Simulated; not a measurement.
Relaxed SiSe2 (SiS2 type, space group Ibam):

```
SiSe2
1.0
   -3.15068     4.65079     2.92779
    3.15068    -4.65079     2.92779
    3.15068     4.65079    -2.92779
Se Si
4 2
Direct
  0.87171   0.79484   0.66655
  0.37171   0.70516   0.07686
  0.62829   0.29484   0.92314
  0.12829   0.20516   0.33345
  0.75000   0.75000   0.00000
  0.25000   0.25000   0.00000
```

Scan: atom 6 (Si, nearest neighbour Se at 2.289 Å; its periodic images, 5.9 Å or more away, move with it) is displaced along Cartesian [111], direction (0.577, 0.577, 0.577) in Cartesian axes, by s. The other atoms stay.

Method: PBEsol (plane waves to 420 eV, PAW, scalar-relativistic). k mesh 6×6×6 (Γ-centred), Fermi-Dirac smearing 0.05 eV. E stands for the smeared free energy. SiSe2 was relaxed with its symmetry unable to fall. The zero of ΔE is the undisplaced structure.

```csv
s (Å),ΔE (meV/cell)
-0.460,2670
-0.368,1510
-0.276,757
-0.184,301
-0.092,68
0.000,0
0.092,56
0.184,202
0.276,412
0.368,661
0.460,withheld
```

Task: Fit a polynomial form (powers 2, 3, 4) to the given rows and predict ΔE at s = 0.460.

Result: Least squares on the 10 given rows: ΔE = (7021)·s² + (-8544)·s³ + (7766)·s⁴, in meV/cell with s in Å; root-mean-square residual 6.1 meV/cell. At 0.460 the fit gives 1002 meV/cell; the calculation gives 929 meV/cell, so the extrapolation is off by 73 (+7.9 %). The quadratic term alone would give 1486 meV/cell.

(For displaced atoms, the force is minus the slope of the energy, and its curvature is a force constant, which sets phonon frequencies.)
